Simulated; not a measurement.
**Question.** CoSn in space group P6/mmm (No. 191; Co on 3f, Sn on 1a, Sn on 2d) is relaxed with r²SCAN (plane waves, PAW). What lattice parameters of the conventional cell result?

**Answer.** a = 5.242 Å, c = 4.187 Å.

Symmetry was held in the r²SCAN relaxation. The workflow began spin-polarised and lost its moments. Axis ratios of metals converge slowly with the k-mesh, so a and c are less sure than the volume. Spin–orbit coupling is left out wherever it is not named.

Potentials: the later of the program's two PAW sets.
